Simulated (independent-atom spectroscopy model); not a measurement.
## X-ray reflectivity of MgF₂ / SiC

Model calculation of the specular X-ray reflectivity by Parratt recursion with Névot-Croce roughness and Henke factors; no beam divergence or background; θ is the grazing angle of incidence, not 2θ. Photon energy 8047.8 eV; layers from the top.

```tsv
layer	density (g/cm³)	thickness (nm)	roughness of its top (nm)
MgF₂	2.89	1.8	0.6
SiC	3.21	substrate	0.6
```

```tsv
θ (°)	log₁₀ R
0.1	0.00
0.15	-0.01
0.2	-0.02
0.25	-0.04
0.3	-0.96
0.35	-1.44
0.4	-1.79
0.45	-2.08
0.5	-2.33
0.55	-2.55
0.6	-2.76
0.65	-2.95
0.7	-3.13
0.75	-3.30
0.8	-3.46
0.85	-3.62
0.9	-3.76
0.95	-3.91
1	-4.05
1.05	-4.18
1.1	-4.31
1.15	-4.43
1.2	-4.55
1.25	-4.67
1.3	-4.78
1.35	-4.88
1.4	-4.98
1.45	-5.08
1.5	-5.17
1.55	-5.26
1.6	-5.35
1.65	-5.44
1.7	-5.53
1.75	-5.62
1.8	-5.71
1.85	-5.79
1.9	-5.88
1.95	-5.97
2	-6.06
2.05	-6.16
2.1	-6.25
2.15	-6.35
2.2	-6.45
2.25	-6.55
2.3	-6.65
2.35	-6.76
2.4	-6.87
2.45	-6.98
2.5	-7.09
2.55	-7.21
2.6	-7.32
2.65	-7.44
2.7	-7.57
2.75	-7.69
2.8	-7.82
2.85	-7.95
2.9	-8.09
2.95	-8.22
3	-8.36
3.05	-8.50
```

The reflectivity stays below one half from 0.3° on. Away from its ends the grid shows no minima deeper than 0.02 in log₁₀ R, and log₁₀ R is -8.5 at 3.05°.
